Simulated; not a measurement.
A run. Input:

Input:
```yaml
crystal:
  lattice:
    - [0.0, 2.7600060865, 2.7600060865]
    - [2.7600060865, 0.0, 2.7600060865]
    - [2.7600060865, 2.7600060865, 0.0]
  atoms:
    - { symbol: Lu, position: [0.0, 0.0, 0.0] }
    - { symbol: P, position: [0.5, 0.5, 0.5] }
kpoints:
  mp_grid: { grid: [13, 13, 13] }
  band_path:
    path:
      - [[0.0, 0.0, 0.0], [0.5, 0.0, 0.5], [0.625, 0.25, 0.625]]  # Γ-X-U
      - [[0.375, 0.375, 0.75], [0.0, 0.0, 0.0], [0.5, 0.5, 0.5], [0.5, 0.25, 0.75], [0.5, 0.0, 0.5]]  # K-Γ-L-W-X
    npoints: 18
hamiltonian:
  xc: r2scan
  pseudopotentials: { kind: paw }
scf:
  n_extra_bands: 8
  convergence: { dr2_threshold: 0.0000000001 }
  occupations: { method: gaussian, width: 0.05 }
checkpoint: { write: metal.run }
output:
  forces: true
  stress: true
  eigenvalues: true
  cutoff_correction: 700 eV
  dos:
    e_range: [-15.0, 12.0]
    de: 0.05
    nscf_kmesh: { grid: [19, 19, 19] }
    projected: { site_lists: { cell: [Lu, P] } }
```

Output (shortened):

```
Lu: projections on atomic orbitals take those of the free atom [Kr 4d10] 4f14 5s2 5p6 5d1 6s2, of charge +0.00 (hamiltonian.pseudopotentials.projection_atoms) …
Pseudopotential: Lu, paw, valence charge 25
Pseudopotential: P, paw, valence charge 5
Functional definition: r2SCAN
Crystal: 2 atoms, lattice volume = 42.049 Å³
Basis set: ecut = 500 eV, 1067 PW (Γ), exchange–correlation on 120×120×120 points (64 copies of the dense FFT grid, shifted against one another)
Bands: 23, of which v1, the nominal top of the filled ones, is band 15 counted from 1 (14 counted from 0)
Symmetry: 48 space group operations
Space group: Fm-3m (ITA 225), of the structure as read, at distance tolerance 3.5e-5 Å
k-points: 84 of 2197
SCF iter   1: F=—  HF=-15506.464317 eV  |F-HF|=—  |Δ(HF+E_count)|=         —  Δρ=8.78e-3  dr2=2.22e-2  dr2_τ=2.31e-2  ethr=1.77e-3  ⟨swp⟩=6.1  Hψ=10113  notcnv=0  defer=20
preconditioner: auto → Kerker (q_TF=auto, 2.579 Å⁻¹)
SCF iter   2: F=—  HF=-15506.482906 eV  |F-HF|=—  |Δ(HF+E_count)|=   1.86e-2  Δρ=6.24e-3  dr2=1.23e-2  dr2_τ=2.75e-3  ethr=7.42e-5  ⟨swp⟩=3.8  Hψ=5345  notcnv=0  defer=194
SCF iter   3: F=—  HF=-15506.474433 eV  |F-HF|=—  |Δ(HF+E_count)|=   8.47e-3  Δρ=3.73e-3  dr2=5.19e-3  dr2_τ=1.90e-4  ethr=4.11e-5  ⟨swp⟩=2.1  Hψ=3985  notcnv=0  defer=194
SCF iter   4: F=—  HF=-15506.474989 eV  |F-HF|=—  |Δ(HF+E_count)|=   5.56e-4  Δρ=1.66e-3  dr2=9.18e-4  dr2_τ=6.39e-5  ethr=1.73e-5  ⟨swp⟩=2.0  Hψ=3770  notcnv=0  defer=195
SCF iter   5: F=—  HF=-15506.474999 eV  |F-HF|=—  |Δ(HF+E_count)|=   9.83e-6  Δρ=4.52e-4  dr2=5.41e-5  dr2_τ=3.88e-6  ethr=3.06e-6  ⟨swp⟩=2.0  Hψ=2990  notcnv=0  defer=195
SCF iter   6: F=—  HF=-15506.475015 eV  |F-HF|=—  |Δ(HF+E_count)|=   1.60e-5  Δρ=1.27e-4  dr2=6.46e-6  dr2_τ=2.23e-7  ethr=1.80e-7  ⟨swp⟩=2.0  Hψ=2985  notcnv=0  defer=195
SCF iter   7: F=—  HF=-15506.475015 eV  |F-HF|=—  |Δ(HF+E_count)|=   4.43e-7  Δρ=3.19e-5  dr2=5.42e-7  dr2_τ=2.78e-8  ethr=2.15e-8  ⟨swp⟩=2.0  Hψ=2643  notcnv=0  defer=195
SCF iter   8: F=—  HF=-15506.475015 eV  |F-HF|=—  |Δ(HF+E_count)|=   1.47e-7  Δρ=1.12e-5  dr2=7.21e-8  dr2_τ=9.19e-9  ethr=1.81e-9  ⟨swp⟩=2.0  Hψ=2779  notcnv=0  defer=195
SCF iter  10: F=-15506.475015 eV  HF=-15506.475015 eV  |F-HF|=1.09e-11  |Δ(HF+E_count)|=  7.28e-10  Δρ=3.78e-7  dr2=3.94e-11  dr2_τ=8.23e-12  ethr=1.00e-12  ⟨swp⟩=11.2  Hψ=13609  notcnv=0
SCF 1 converged in 10 iterations: F = -15506.475015 eV  dr2 = 3.94e-11
NSCF: frozen V_eff on 110 k-points
NSCF: frozen V_eff on 220 k-points
SCF converged after 10 iterations
Free energy (F): -15506.475015 eV
Harris-Foulkes:  -15506.475015 eV  (|F-HF|=1.09e-11)
Internal energy: -15506.474537 eV  (E = F + TS)
E sigma→0 (E₀):  -15506.474776 eV
Entropy (-TS):   -0.000479 eV (-0.239 meV/atom)
Estimated correction to a cutoff of 700 eV: -0.002478 eV
Fermi energy:    12.634074 eV
--- Per-component energies (eV) ---
  E_band       = -2.472291
  E_kinetic    = 491.545196
  E_local      = -7138.110876  (includes V_loc(G=0)·N_el)
  E_nonlocal   = 602.363549
  E_hartree    = 3013.386463
  E_xc         = -275.061261
  E_vxc        = -359.726505  (∫ρ·V_xc dr)
  E_paw        = -7958.784755  (= ΣΔE_a)
  E_vpaw       = 356.036131  (= ΣTr[D̂ρ^β])
  E_aug_tail   = 0.000014  (compensation charges beyond the density's cutoff)
  E_vtau       = 18.647229  (kinetic-family band-sum trace: ∫τ·v_τ [+ j·A + Jᵃ·Aᵃ] dr)
  E_ewald      = -4242.399547
  E_core_change = 0.586681  (= ΣΔE_core)
  E_smearing   = -0.000479  (= −TS)
  E_closure    =  0.000000  (closes the sum)
  Σ components = -15506.475015   (vs F -15506.475015, Δ=0.00e0)
  [band-id]    e_kinetic+e_local+e_nonlocal+2·e_hartree+e_vxc+e_vpaw+e_augmentation_tail+e_vtau = -2.472336   (vs E_band -2.472291, Δ=-4.51e-5)
--- Forces (eV/Å), atoms counted from 1 ---
  atom   1  Lu     0.00000000     0.00000000     0.00000000
  atom   2  P      0.00000000     0.00000000     0.00000000
  max |Σ_I F_I| component: 0.0 eV/Å
--- Stress (GPa, compression-positive) ---
       -0.007858       0.000000       0.000000
        0.000000      -0.007858       0.000000
        0.000000       0.000000      -0.007858
  P = ⅓ Tr σ = -0.0079 GPa (-0.079 kbar)
--- Band table (eV; the first three rows and the last of 84) ---
  k-point 0: bands = ["-44.8546", "-14.8420", "-14.8420", "-14.8420", "0.8977", "7.8971", "7.8971", "7.8971", "7.9635", "8.0157", "8.0157", "8.0157", "13.0258", "13.0258", "13.0258", "14.3574", "14.3574", "14.3574", "15.1356", "15.1356", "17.6563", "21.9961", "27.5285"]
  k-point 1: bands = ["-44.8543", "-14.8530", "-14.8431", "-14.8431", "0.9837", "7.8938", "7.9011", "7.9011", "7.9648", "8.0131", "8.0131", "8.0158", "12.3851", "12.6245", "12.6245", "14.5233", "14.5233", "14.6384", "15.6047", "15.6047", "18.0542", "22.2736", "26.7193"]
  k-point 2: bands = ["-44.8534", "-14.8831", "-14.8462", "-14.8462", "1.2333", "7.8838", "7.9127", "7.9127", "7.9684", "8.0062", "8.0062", "8.0161", "11.2426", "11.9379", "11.9379", "14.8722", "14.8722", "14.9344", "16.6334", "16.6334", "19.0187", "22.9549", "25.3726"]
  k-point 83: bands = ["-44.8471", "-14.9592", "-14.9443", "-14.9066", "2.7370", "7.9200", "7.9566", "7.9662", "7.9907", "7.9908", "8.0016", "8.0129", "9.3509", "9.7919", "9.9878", "15.6851", "16.1841", "16.7863", "18.6279", "18.7426", "22.3107", "23.3718", "23.7036"]
```

Cost: very roughly 30 core-seconds on shared cores.

The first step of the workflow began from a Materials Project structure, measured or hypothetical; the Crystallography Open Database copy checked does not list it. Whether it is the stable phase at ambient conditions was not checked. The cell was relaxed with r²SCAN under the symmetry of its start; its stability against distortions is not shown here. Scalar-relativistic: spin–orbit coupling is off unless named, which matters more the heavier the elements.

Potentials: the later of the program's two PAW sets.

The program is a plane-wave DFT code.
